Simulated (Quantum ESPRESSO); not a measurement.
Field gradients of K$_{2}$NaGaF$_{6}$ from the PAW reconstruction of the field gradient on a scalar-relativistic PBE ground state (a modified build of Quantum ESPRESSO, JTH datasets), 30 Ha, k-mesh 5×5×5 through Γ:

```
GaK2NaF6
1.0
    0.00000     4.20228     4.20228
    4.20228     0.00000     4.20228
    4.20228     4.20228     0.00000
K Na Ga F
2 1 1 6
Direct
  0.75000   0.75000   0.75000
  0.25000   0.25000   0.25000
  0.50000   0.50000   0.50000
  0.00000   0.00000   0.00000
  0.77074   0.22926   0.22926
  0.22926   0.77074   0.77074
  0.22926   0.77074   0.22926
  0.77074   0.22926   0.77074
  0.22926   0.22926   0.77074
  0.77074   0.77074   0.22926
```
The cell comes from the Materials Project (a computed structure). It is K2NaGaF6 in Fm-3m; whether this form has been observed was not checked. Stability against distortions was not tested.

Vzz is the sum of three terms, each taken along its main axis: the smooth valence density, the ions (nucleus and frozen core) with the augmentation charges of all other spheres, and the all-electron minus smooth density in the atom's own sphere. The split hangs on the datasets.  Cores are frozen. Against all-electron runs on small test molecules, this scheme's |Vzz| missed by −6 to +4 % (−29 % in KF) on F.

```json
[
 {"site": "F (atoms 5, 6, 7, 8, 9, 10)", "smooth valence density": "-0.110", "ions and other spheres": "0.270", "own sphere": "?", "Vzz (a.u.)": "?"}
]
```

### Question
Some entries are withheld; supply them.

### Answer

- F (atoms 5, 6, 7, 8, 9, 10), own sphere: 0.758
- F (atoms 5, 6, 7, 8, 9, 10), Vzz (a.u.): 0.918
